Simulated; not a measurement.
The relaxed structure here is a generated cell of ZnCu2SnSe4: the first start was made by a random draw of sites in a space group, and the end was not matched to a known phase here, so it may be hypothetical. Known forms of ZnCu2SnSe4 include space group No. 82.

A relaxed structure of ZnCu$_{2}$SnSe$_{4}$. Calculation: PBE (plane waves to 420 eV, PAW, scalar-relativistic).

```xyz
8
Lattice="3.8134 2.2017 4.2026 -3.8134 2.2017 4.2026 0.0000 -4.4034 4.2026" Properties=species:S:1:pos:R:3 pbc="T T T"
Cu     0.0000     0.0000     5.1754
Cu     0.0000     0.0000     7.7725
Se    -2.0523    -0.1110     6.4421
Se     1.1223    -1.7218     6.4421
Se     0.9300     1.8329     6.4421
Se     0.0000     0.0000    10.1585
Sn     0.0000     0.0000     2.5981
Zn     0.0000     0.0000    12.6031
```

**Question.** Determine the symmetry and give the standard cell with its independent sites.

**Answer.** Space group R3, hexagonal axes (No. 146); a = 7.627 Å, b = 7.627 Å, c = 12.608 Å, α = 90.00°, β = 90.00°, γ = 120.00°

```csv
atom,site,symmetry,x,y,z
Cu,3a,3.,0.0000,0.0000,0.4105
Cu,3a,3.,0.0000,0.0000,0.6165
Se,9b,1,0.0558,0.6499,0.1776
Se,3a,3.,0.0000,0.0000,0.8057
Sn,3a,3.,0.0000,0.0000,0.2061
Zn,3a,3.,0.0000,0.0000,0.9996
```

**Question.** Give the shortest distances between elements (the closest pairs, up to four, under 3.6 Å).

**Answer.** Cu–Se 2.39 Å; Se–Zn 2.44 Å; Cu–Sn 2.58 Å; Cu–Cu 2.60 Å.

```yaml
volume_per_atom: 26.46 Å³
band_gap: no gap (metallic)
Density of states at the Fermi level: about 0.39 states/eV/atom (0.05 eV Fermi–Dirac broadening, 8×8×8 k-mesh)
```

No spin polarisation in the result.

The run could not lose the symmetry of its start: the end is stationary, and may be a saddle point rather than a minimum.
